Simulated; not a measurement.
Input file for the unnamed code:

Unnamed-code input:
```yaml
crystal:
  lattice:
    - [3.4852547264, 0.0, 0.0]
    - [0.0, 9.2068646052, 0.0]
    - [0.0, 0.0, 5.5019057381]
  atoms:
    - { symbol: Si, position: [0.5, 0.4348577543, 0.171919396] }
    - { symbol: Si, position: [0.5, 0.5651422457, 0.671919396] }
    - { symbol: Si, position: [0.5, 0.778162507, 0.1842321264] }
    - { symbol: Si, position: [0.5, 0.221837493, 0.6842321264] }
    - { symbol: Si, position: [0.0, 0.1269730725, 0.3444201359] }
    - { symbol: Si, position: [0.0, 0.8730269275, 0.8444201359] }
    - { symbol: Mo, position: [0.0, 0.605158602, 0.000086681] }
    - { symbol: Mo, position: [0.0, 0.394841398, 0.500086681] }
    - { symbol: Pt, position: [0.0, 0.2852026619, 0.0010517851] }
    - { symbol: Pt, position: [0.0, 0.7147973381, 0.5010517851] }
    - { symbol: Pt, position: [0.5, 0.0293596678, 0.9995898754] }
    - { symbol: Pt, position: [0.5, 0.9706403322, 0.4995898754] }
kpoints:
  mp_grid: { grid: [12, 5, 8] }
  band_path:
    path:
      - [[0.0, 0.0, 0.0], [0.5, 0.0, 0.0], [0.5, 0.5, 0.0], [0.0, 0.5, 0.0], [0.0, 0.0, 0.0], [0.0, 0.0, 0.5], [0.5, 0.0, 0.5], [0.5, 0.5, 0.5], [0.0, 0.5, 0.5], [0.0, 0.0, 0.5]]  # Γ-X-S-Y-Γ-Z-U-R-T-Z
      - [[0.5, 0.0, 0.0], [0.5, 0.0, 0.5]]  # X-U
      - [[0.0, 0.5, 0.0], [0.0, 0.5, 0.5]]  # Y-T
      - [[0.5, 0.5, 0.0], [0.5, 0.5, 0.5]]  # S-R
    npoints: 9
hamiltonian:
  xc: r2scan
  pseudopotentials: { kind: paw }
scf:
  n_extra_bands: 24
  convergence: { dr2_threshold: 0.0000000001 }
  occupations: { method: gaussian, width: 0.05 }
checkpoint: { write: metal.run }
output:
  forces: true
  stress: true
  eigenvalues: true
  cutoff_correction: 700 eV
  dos:
    e_range: [-15.0, 12.0]
    de: 0.05
    nscf_kmesh: { grid: [18, 7, 11] }
    projected: { site_lists: { cell: [Mo, Pt, Si] } }
```

Output (shortened):

```
Pseudopotentials: kind: paw
Pseudopotential: Si, paw, valence charge 4
Pseudopotential: Mo, paw, valence charge 14
Pseudopotential: Pt, paw, valence charge 18
Functional definition: r2SCAN
Crystal: 12 atoms, lattice volume = 176.547 Å³
Basis set: ecut = 500 eV, 4501 PW (Γ), exchange–correlation on 108×288×180 points (64 copies of the dense FFT grid, shifted against one another)
Bands: 86, of which v1, the nominal top of the filled ones, is band 62 counted from 1 (61 counted from 0)
Symmetry: 4 space group operations
Space group: Pmc21 (ITA 26), of the structure as read, at distance tolerance 5.6e-5 Å
k-points: 105 of 480 (time reversal used)
PAW frozen core: Si, regenerated for the run's functional
PAW frozen core: Mo, regenerated for the run's functional
PAW frozen core: Pt, regenerated for the run's functional
Initial wavefunctions: pseudopotential atomic-orbital guess
Eigensolver: davidson
Functional: x = r2scan, c = r2scan; τ floored in thin density (d = 2e-4 eV/Å³)
SCF iter   1: F=—  HF=-63924.390816 eV  |F-HF|=—  |Δ(HF+E_count)|=         —  Δρ=1.20e-2  dr2=3.36e-1  dr2_τ=2.00e-1  ethr=1.77e-3  ⟨swp⟩=6.0  Hψ=36926  notcnv=0  defer=262
all-band conjugate gradients solve this SCF's bands
preconditioner: auto → Kerker (q_TF=auto, 2.572 Å⁻¹)
SCF iter   2: F=—  HF=-63924.505150 eV  |F-HF|=—  |Δ(HF+E_count)|=   1.14e-1  Δρ=5.50e-3  dr2=4.27e-2  dr2_τ=1.11e-2  ethr=2.71e-4  ⟨swp⟩=2.6  Hψ=14862  notcnv=0  defer=1839
preconditioner: auto → Resta (q_TF=auto, 2.572 Å⁻¹)
SCF iter   3: F=—  HF=-63924.508528 eV  |F-HF|=—  |Δ(HF+E_count)|=   3.38e-3  Δρ=2.91e-3  dr2=1.11e-2  dr2_τ=7.53e-4  ethr=3.45e-5  ⟨swp⟩=2.4  Hψ=10619  notcnv=0  defer=1839
SCF iter   4: F=—  HF=-63924.509960 eV  |F-HF|=—  |Δ(HF+E_count)|=   1.43e-3  Δρ=9.74e-4  dr2=3.90e-3  dr2_τ=5.37e-4  ethr=8.93e-6  ⟨swp⟩=2.0  Hψ=11758  notcnv=0  defer=1839
SCF iter   5: F=—  HF=-63924.509682 eV  |F-HF|=—  |Δ(HF+E_count)|=   2.79e-4  Δρ=2.27e-4  dr2=7.66e-5  dr2_τ=8.13e-6  ethr=3.15e-6  ⟨swp⟩=2.0  Hψ=9072  notcnv=0  defer=1839
SCF iter   6: F=—  HF=-63924.509716 eV  |F-HF|=—  |Δ(HF+E_count)|=   3.44e-5  Δρ=1.31e-4  dr2=4.95e-5  dr2_τ=8.94e-6  ethr=6.18e-8  ⟨swp⟩=2.0  Hψ=11183  notcnv=0  defer=1839
SCF iter   7: F=—  HF=-63924.509710 eV  |F-HF|=—  |Δ(HF+E_count)|=   5.80e-6  Δρ=2.45e-5  dr2=1.15e-6  dr2_τ=6.90e-8  ethr=3.99e-8  ⟨swp⟩=2.0  Hψ=10270  notcnv=0  defer=1839
SCF iter   8: F=—  HF=-63924.509522 eV  |F-HF|=—  |Δ(HF+E_count)|=   1.88e-4  Δρ=6.02e-6  dr2=7.79e-8  dr2_τ=9.86e-9  ethr=9.25e-10  ⟨swp⟩=2.0  Hψ=12148  notcnv=0  defer=1839
SCF iter  11: F=-63924.509522 eV  HF=-63924.509522 eV  |F-HF|=2.91e-11  |Δ(HF+E_count)|=  1.60e-10  Δρ=1.14e-7  dr2=3.37e-11  dr2_τ=3.99e-12  ethr=1.00e-12  ⟨swp⟩=10.9  Hψ=43356  notcnv=0
SCF 1 converged in 11 iterations: F = -63924.509522 eV  dr2 = 3.37e-11
NSCF: frozen V_eff on 112 k-points
NSCF: frozen V_eff on 240 k-points
SCF converged after 11 iterations
Free energy (F): -63924.509522 eV
Harris-Foulkes:  -63924.509522 eV  (|F-HF|=2.91e-11)
Internal energy: -63924.507513 eV  (E = F + TS)
E sigma→0 (E₀):  -63924.508518 eV
Entropy (-TS):   -0.002009 eV (-0.167 meV/atom)
Estimated correction to a cutoff of 700 eV: -0.015379 eV
Fermi energy:    17.067462 eV
--- Per-component energies (eV) ---
  E_band       = -1097.358842
  E_kinetic    = 3699.027758
  E_local      = -11024.023713  (includes V_loc(G=0)·N_el)
  E_nonlocal   = 1228.698705
  E_hartree    = 4271.888680
  E_xc         = -1680.916550
  E_vxc        = -2185.993122  (∫ρ·V_xc dr)
  E_paw        = -47469.320571  (= ΣΔE_a)
  E_vpaw       = -1494.096612  (= ΣTr[D̂ρ^β])
  E_aug_tail   = 0.000599  (compensation charges beyond the density's cutoff)
  E_vtau       = 135.249768  (kinetic-family band-sum trace: ∫τ·v_τ [+ j·A + Jᵃ·Aᵃ] dr)
  E_ewald      = -12948.035438
  E_core_change = -1.826983  (= ΣΔE_core)
  E_smearing   = -0.002009  (= −TS)
  E_closure    = 0.000000  (closes the sum)
  Σ components = -63924.509522   (vs F -63924.509522, Δ=0.00e0)
  [band-id]    e_kinetic+e_local+e_nonlocal+2·e_hartree+e_vxc+e_vpaw+e_augmentation_tail+e_vtau = -1097.359257   (vs E_band -1097.358842, Δ=-4.15e-4)
--- Forces (eV/Å), atoms counted from 1 ---
  atom   1  Si     0.00000000    -0.00008777     0.00042336
  atom   2  Si     0.00000000     0.00008777     0.00042336
  atom   3  Si     0.00000000     0.00258967    -0.00591196
  atom   4  Si     0.00000000    -0.00258967    -0.00591196
  atom   5  Si     0.00000000     0.00248399     0.00427251
  atom   6  Si     0.00000000    -0.00248399     0.00427251
  atom   7  Mo     0.00000000    -0.00059408     0.00037394
  atom   8  Mo     0.00000000     0.00059408     0.00037394
  atom   9  Pt     0.00000000     0.00076697     0.00443215
  atom  10  Pt     0.00000000    -0.00076697     0.00443215
  atom  11  Pt     0.00000000     0.00349312    -0.00358933
  atom  12  Pt     0.00000000    -0.00349312    -0.00358933
  max |Σ_I F_I| component: 1.33e-6 eV/Å
--- Stress (GPa, compression-positive) ---
        0.003665       0.000000       0.000000
        0.000000      -0.003762       0.000000
        0.000000       0.000000       0.000322
  P = ⅓ Tr σ = 0.0001 GPa (0.001 kbar)
  The stress holds the Pulay correction. Without it, at fixed plane waves, as pw.x and ABINIT print it: P = -0.0444 GPa
  The stress includes an estimate of the error left by incomplete SCF convergence (largest component 0.0001 GPa).
--- Band table (eV; the first three rows and the last of 105) ---
  k-point 0: bands = ["-84.5291", "-84.5181", "-84.3962", "-84.3962", "-45.7908", "-45.7803", "-38.3118", "-38.2307", "-38.2162", "-38.0882", "-38.0839", "-38.0729", "-38.0713", "-38.0507", "-37.9983", "-37.9978", "-37.9952", "-37.9924", "-19.2652", "-19.2367", "-19.1922", "-19.1906", "-19.1738", "-19.1600", "3.7620", "5.5050", "5.8740", "7.5446", "8.0356", "8.9344", "9.6310", "9.9147", "10.5015", "10.6571", "10.7409", "10.9296", "10.9927", "11.2313", "11.3796", "11.7829", "11.8440", "12.1861", "12.1964", "12.2443", "12.2627", "12.3642", "12.6659", "12.9527", "13.1041", "13.1508", "13.1971", "13.9815", "14.1600", "14.2117", "14.9731", "14.9915", "15.1955", "15.3470", "15.4412", "15.6571", "16.3000", "16.7566", "17.3096", "17.6872", "18.3119", "19.3397", "19.9118", "20.0277", "20.2977", "20.4007", "20.5565", "20.5684", "21.4901", "21.7003", "22.4399", "22.5461", "22.9562", "23.2279", "23.6665", "24.1036", "24.3434", "25.2042", "25.4193", "25.5669", "25.5767", "25.7559"]
  k-point 1: bands = ["-84.5287", "-84.5185", "-84.3962", "-84.3962", "-45.7904", "-45.7807", "-38.3043", "-38.2290", "-38.2175", "-38.0916", "-38.0838", "-38.0778", "-38.0705", "-38.0515", "-37.9983", "-37.9978", "-37.9952", "-37.9925", "-19.2656", "-19.2383", "-19.1899", "-19.1898", "-19.1745", "-19.1610", "3.8503", "5.5588", "5.9417", "7.2436", "7.9252", "8.7149", "9.8405", "9.9976", "10.3803", "10.6914", "10.7972", "10.9426", "11.0447", "11.2848", "11.3760", "11.6046", "12.0195", "12.1020", "12.1302", "12.2730", "12.2957", "12.4106", "12.7809", "12.9815", "13.0723", "13.1075", "13.3115", "14.0340", "14.0926", "14.1813", "14.8862", "14.9410", "15.1948", "15.4027", "15.4491", "15.8569", "16.0262", "17.1585", "17.3928", "17.7441", "18.3589", "19.2288", "19.7246", "19.7816", "20.2844", "20.5648", "20.8765", "20.8965", "21.4586", "21.4677", "22.2103", "22.3570", "22.7610", "23.3716", "23.7285", "23.7879", "24.3055", "24.8528", "25.2336", "25.5931", "25.7432", "25.9154"]
  k-point 2: bands = ["-84.5275", "-84.5197", "-84.3962", "-84.3962", "-45.7893", "-45.7819", "-38.2836", "-38.2229", "-38.2212", "-38.1108", "-38.0836", "-38.0820", "-38.0682", "-38.0536", "-37.9982", "-37.9978", "-37.9949", "-37.9929", "-19.2656", "-19.2431", "-19.1881", "-19.1840", "-19.1763", "-19.1636", "4.1101", "5.6850", "6.1304", "6.6506", "7.6557", "8.2324", "9.9850", "10.1422", "10.3467", "10.5787", "10.9479", "10.9943", "11.2941", "11.3604", "11.4154", "11.6152", "11.7779", "11.9790", "12.1848", "12.3816", "12.3865", "12.5420", "12.8907", "13.0071", "13.0160", "13.1240", "13.5533", "13.7998", "14.1247", "14.1755", "14.7750", "14.7876", "15.0482", "15.3939", "15.8229", "15.9141", "16.0951", "17.5446", "17.8094", "17.9792", "18.3789", "19.0301", "19.5057", "19.7345", "20.1978", "20.8543", "20.9828", "21.0471", "21.4269", "21.4403", "21.8056", "22.1427", "22.6963", "22.8234", "23.3871", "23.8934", "23.8993", "24.0496", "25.0314", "25.1935", "25.9615", "26.2668"]
  k-point 104: bands = ["-84.5233", "-84.5233", "-84.3960", "-84.3960", "-45.7790", "-45.7790", "-38.2349", "-38.2349", "-38.1785", "-38.1785", "-38.0916", "-38.0916", "-38.0793", "-38.0793", "-38.0144", "-38.0144", "-37.9885", "-37.9885", "-19.3050", "-19.3050", "-19.2410", "-19.2410", "-19.1593", "-19.1593", "7.2249", "7.2249", "7.4025", "7.4025", "7.7153", "7.7153", "9.6562", "9.6562", "9.7321", "9.7321", "10.7719", "10.7719", "11.0371", "11.0371", "11.6657", "11.6657", "12.0459", "12.0459", "12.1129", "12.1129", "12.7980", "12.7980", "12.8625", "12.8625", "13.4183", "13.4183", "14.0770", "14.0770", "14.0949", "14.0949", "14.4234", "14.4234", "14.7810", "14.7810", "14.9820", "14.9820", "15.5975", "15.5975", "17.3698", "17.3698", "18.3312", "18.3312", "19.4166", "19.4166", "19.4497", "19.4497", "20.9072", "20.9072", "21.9146", "21.9146", "22.1880", "22.1880", "22.6459", "22.6459", "22.9997", "22.9997", "24.0133", "24.0133", "24.4970", "24.4970", "24.9826", "24.9826"]
  band table: 86 of 86 bands, residual norms ≤ 1.0e-3 eV
```

Cost: very roughly 18 core-minutes on shared cores.

Space group Pmc2_1. The workflow started from a Materials Project entry (that database holds measured and hypothetical structures alike); the Crystallography Open Database files this formula in space group No. 26, but the cells were not matched. Its standing as an ambient phase is unchecked. Symmetry was held in the r²SCAN relaxation; its stability against distortions is not shown here. The run is not spin-polarised. Scalar-relativistic: spin–orbit coupling is off unless named, which matters more the heavier the elements.

Potentials: the later of the program's two PAW sets.

The unnamed code is a plane-wave DFT program.
